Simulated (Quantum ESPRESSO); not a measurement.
```xyz
10
Lattice="0.0000 3.9893 3.9893 3.9893 0.0000 3.9893 3.9893 3.9893 0.0000" Properties=species:S:1:pos:R:3 pbc="T T T"
K      5.9840     5.9840     5.9840
K      1.9947     1.9947     1.9947
Li     3.9893     3.9893     3.9893
Al     0.0000     0.0000     0.0000
F      1.8448     3.9893     3.9893
F      6.1338     3.9893     3.9893
F      3.9893     1.8448     3.9893
F      3.9893     6.1338     3.9893
F      3.9893     3.9893     1.8448
F      3.9893     3.9893     6.1338
```
The cell comes from the Materials Project (a computed structure). It is K2LiAlF6 in Fm-3m; whether this form has been observed was not checked. Stability against distortions was not tested.

A lattice sum over point charges, one formal value an element (K +1, Li +1, Al +3, F -1), with no Sternheimer factor, costs far less than a self-consistent run. Taken along the main axis of each site's self-consistent tensor, it gives:

| site | V along that axis, point charges (a.u.) |
|---|---|
| F (atoms 5, 6, 7, 8, 9, 10) | 0.122 |

Task: How do the values of a PBE PAW density (pw.x of a modified build of Quantum ESPRESSO, JTH datasets) with the all-electron reconstruction of Petrilli and co-workers compare?

Result: 
| site | Vzz, PAW (a.u.) | PAW over point charges |
|---|---|---|
| F | 0.762 | 6.3 |
  Cores are frozen. Against all-electron runs on small test molecules, this scheme's |Vzz| missed by −6 to +4 % (−29 % in KF) on F.
